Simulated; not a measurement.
BaTe (rock salt), relaxed and computed with several functionals (plane waves, PAW).

| functional | a (Å) | gap (eV) | ΔH_f (eV/atom) | B₀ by P(V) fit (GPa) | electron conductivity mass (mₑ) |
|---|---|---|---|---|---|
| LDA | 6.866 | 1.36 | -1.81 | 35.3 | 0.34 |
| PBE | 7.065 | 1.66 | -1.82 | 28.6 | 0.38 |
| r²SCAN | 7.063 | 2.00 | -2.12 | 30.6 | 0.38 |

All cells were relaxed under the symmetry of their starts (and spin orders); stability against distortions was not tested throughout. Spin–orbit coupling is left out wherever it is not named.

Potentials: the later of the program's two PAW sets.

The program is a plane-wave DFT code.

Formation energies count from the lowest solids of the elements computed at the same level, not from gases.
